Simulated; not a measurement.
PbS (rock salt)

```xyz
2
Lattice="0.0000 3.0046 3.0046 3.0046 0.0000 3.0046 3.0046 3.0046 0.0000" Properties=species:S:1:pos:R:3 pbc="T T T"
Pb     0.0000     0.0000     0.0000
S      3.0046     3.0046     3.0046
```

Equation-of-state scan: isotropic scaling of the cell above, V₀ being its volume. Symmetry pins the atoms to their sites.

The numbers are results of PBE (plane waves to 420 eV, PAW, scalar-relativistic), not measurements. k mesh 10×10×10 (Γ-centred), Fermi-Dirac smearing 0.05 eV. The energy includes the smearing's −TS. Compression counts positive. PbS was relaxed with its symmetry unable to fall. Spin-orbit coupling is left out, though Pb is heavy. The relaxation of PbS began in P3_121 and ended in this group. ΔE is measured from the relaxed starting cell.

| V (Å³/atom) | ΔE (meV/atom) |
|---|---|
| 24.412 | 53.6 |
| 25.090 | 28.7 |
| 25.768 | 12.2 |
| 26.446 | 2.9 |
| 27.124 | 0.0 |
| 27.802 | 2.7 |
| 28.480 | 10.3 |
| 29.158 | withheld |
| 29.837 | 37.8 |

Problem. Fit a third-order Birch-Murnaghan form (E₀, V₀, B₀, B₀′ free) to the given rows and predict ΔE at V = 29.158.

Solution. Least squares on the 8 given rows: ΔE = E₀ + (9V₀B₀/16)·y²·[2 + (B₀′ − 4)y], y = (V₀/V)^(2/3) − 1, with V₀ = 27.121 Å³/atom, B₀ = 52.70 GPa (160.2 GPa = 1 eV/Å³; the term in eV is multiplied by 1000), B₀′ = 4.29, E₀ = 0.02 meV/atom; root-mean-square residual 0.02 meV/atom. At 29.158 the fit gives 22.2 meV/atom; the calculation gives 22.2 meV/atom, the same to the digits shown. For the pressure the fit gives -3.27 GPa against the computed -3.27 GPa.

(Under strain, the slope of the energy per volume gives the stress and its curvature an elastic modulus.)
